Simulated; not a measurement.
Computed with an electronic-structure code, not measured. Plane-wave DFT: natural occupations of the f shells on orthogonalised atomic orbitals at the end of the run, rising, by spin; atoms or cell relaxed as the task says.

```
cell
1.0
     0.0000    7.9266    0.0000
     7.9273    0.0000    0.0000
     0.0000    0.0000   -8.0017
Eu Ta O
4 8 24
Direct
  0.5000 0.5000 0.0000
  0.0000 0.5000 0.0000
  0.5000 0.0000 0.0000
  0.0000 0.0000 0.0000
  0.2500 0.2500 0.7403
  0.7500 0.2500 0.7403
  0.2500 0.7500 0.7403
  0.7500 0.7500 0.7403
  0.2500 0.2500 0.2597
  0.7500 0.2500 0.2597
  0.2500 0.7500 0.2597
  0.7500 0.7500 0.2597
  0.2500 0.0000 0.7700
  0.7500 0.0000 0.7700
  0.2500 0.5000 0.7700
  0.7500 0.5000 0.7700
  0.2500 0.0000 0.2300
  0.7500 0.0000 0.2300
  0.2500 0.5000 0.2300
  0.7500 0.5000 0.2300
  0.2500 0.2500 0.5000
  0.7500 0.2500 0.5000
  0.2500 0.7500 0.5000
  0.7500 0.7500 0.5000
  0.2500 0.2500 0.0000
  0.7500 0.2500 0.0000
  0.2500 0.7500 0.0000
  0.7500 0.7500 0.0000
  0.0000 0.2500 0.7699
  0.5000 0.2500 0.7699
  0.0000 0.7500 0.7699
  0.5000 0.7500 0.7699
  0.5000 0.2500 0.2301
  0.0000 0.2500 0.2301
  0.5000 0.7500 0.2301
  0.0000 0.7500 0.2301
```

Starting moments (μB): Eu number 1 7.28, Eu number 2 7.28, Eu number 3 7.28, Eu number 4 7.28; others 0.

| quantity | value |
| --- | --- |
| cell charge | 0 e |
| spin | collinear |
| scf start | atoms |
| lower state search | off |
| functional | PBE |
| wave cutoff | 420 eV |
| k mesh | 4, 4, 4 |
| k shift | 0, 0, 0 mesh steps |
| gaussian smearing | 0.05 eV |
| task | single point |

**Question.** How are the f shells occupied at the end?

**Answer.** 

| shell atom | shell element | shell spin | shell occupation 1 (e) | shell occupation 2 (e) | shell occupation 3 (e) | shell occupation 4 (e) | shell occupation 5 (e) | shell occupation 6 (e) | shell occupation 7 (e) |
| --- | --- | --- | --- | --- | --- | --- | --- | --- | --- |
| 1 | Eu | up | 0.92 | 0.94 | 0.94 | 0.97 | 0.99 | 0.99 | 1 |
| 1 | Eu | down | 0 | 0 | 0 | 0 | 0.01 | 0.01 | 0.01 |
| 2 | Eu | up | 0.92 | 0.94 | 0.94 | 0.97 | 0.99 | 0.99 | 1 |
| 2 | Eu | down | 0 | 0 | 0 | 0 | 0.01 | 0.01 | 0.01 |
| 3 | Eu | up | 0.92 | 0.94 | 0.94 | 0.97 | 0.99 | 0.99 | 1 |
| 3 | Eu | down | 0 | 0 | 0 | 0 | 0.01 | 0.01 | 0.01 |
| 4 | Eu | up | 0.92 | 0.94 | 0.94 | 0.97 | 0.99 | 0.99 | 1 |
| 4 | Eu | down | 0 | 0 | 0 | 0 | 0.01 | 0.01 | 0.01 |

Caveats: 4f shell without a U, which puts 4f levels too near the Fermi level; occupations loosely converged; open f or d shells may hold a state above the lowest.

Time and hardware: the PBE single point behind this (36 atoms in its input) took 2.2 min on 8 threads of Arm Neoverse V2, with a peak memory of 6.4 GiB. The command was `dft run input.yaml --threads 8 --pin off --max-ram 14336MiB --backend cpu --events-out ev --progress --plain --runs-dir out`. The host was shared, and the program was a development build.
